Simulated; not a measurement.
AlSb (zinc blende, space group No. 216) at seven volumes, plane-wave PAW PBE, scaled uniformly. One row is withheld.

| V (Å³/atom) | P (GPa) | gap on the k-mesh (eV) |
|---|---|---|
| 27.441 | 5.73 | 1.12 |
| 28.346 | 3.50 | 1.19 |
| 29.250 | ? | ? |
| 30.155 | -0.01 | 1.24 |
| 31.060 | -1.37 | 1.05 |
| 31.964 | -2.53 | 0.84 |
| 32.869 | -3.51 | 0.65 |

Problem. Fit the shown pressures and predict the withheld one.

Solution. P = (3/2)B₀(x^(7/2) − x^(5/2))[1 + (3/4)(B′ − 4)(x − 1)] with x = (V₀/V)^(2/3). Least squares on the six rows gives V₀ = 30.151 Å³/atom, B₀ = 49.3 GPa, B′ = 4.46. At V = 29.250, x = 1.0204 and P = 1.60 GPa. The run itself gave 1.60 GPa.

Problem. Do the same for the gap.

Solution. A parabola in y = ln(V/V₀) gives E_g = 1.19 + (-3.0)y + (-41)y² eV; at y = -0.0303 that is 1.24 eV. The run gave 1.25 eV. The close match is partly luck: the gap has a kink near V₀, where the lowest conduction state changes from one near X (compressed) to Γ (expanded), and a parabola only smooths over it. At V₀ it gives 1.19 eV, against 1.24 eV in the table. A sounder fit treats the two branches separately.

Space group F-43m (zinc blende). The PBE relaxation kept the symmetry of its start. Scalar-relativistic: spin–orbit coupling is off unless named, which matters more the heavier the elements.

Potentials: the later of the program's two PAW sets.
